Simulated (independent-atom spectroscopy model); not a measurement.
**X-ray reflectivity of Ti / TiN / Si₃N₄ / CoSi₂ / Si**

Model calculation of the specular X-ray reflectivity by Parratt recursion with Névot-Croce roughness and Henke factors; no beam divergence or background; θ is the grazing angle of incidence, not 2θ. Photon energy 8047.8 eV; layers from the top.

```tsv
layer	density (g/cm³)	thickness (nm)	roughness of its top (nm)
Ti	4.02	13.2	0.61
TiN	4.56	15	0.9
Si₃N₄	2.75	4.55	0.19
CoSi₂	4.58	33.9	0.71
Si	2.33	substrate	0.3
```

```
θ (°)  log₁₀ R
 0.06    -0.02
 0.07    -0.02
 0.08    -0.02
 0.09    -0.02
  0.1    -0.03
 0.11    -0.03
 0.12    -0.03
 0.13    -0.04
 0.14    -0.04
 0.15    -0.05
 0.16    -0.05
 0.17    -0.06
 0.18    -0.06
 0.19    -0.07
  0.2    -0.07
 0.21    -0.08
 0.22    -0.09
 0.23    -0.10
 0.24    -0.11
 0.25    -0.13
 0.26    -0.15
 0.27    -0.19
 0.28    -0.25
 0.29    -0.40
  0.3    -0.58
 0.31    -0.66
 0.32    -1.02
 0.33    -1.52
 0.34    -1.92
 0.35    -1.74
 0.36    -1.16
 0.37    -0.97
 0.38    -1.01
 0.39    -1.19
  0.4    -1.35
 0.41    -1.42
 0.42    -1.58
 0.43    -2.03
 0.44    -2.94
 0.45    -2.04
```

The reflectivity stays below one half from 0.29° on. Away from its ends the grid shows 2 minima deeper than 0.02 in log₁₀ R, and log₁₀ R is -2.0 at 0.45°.
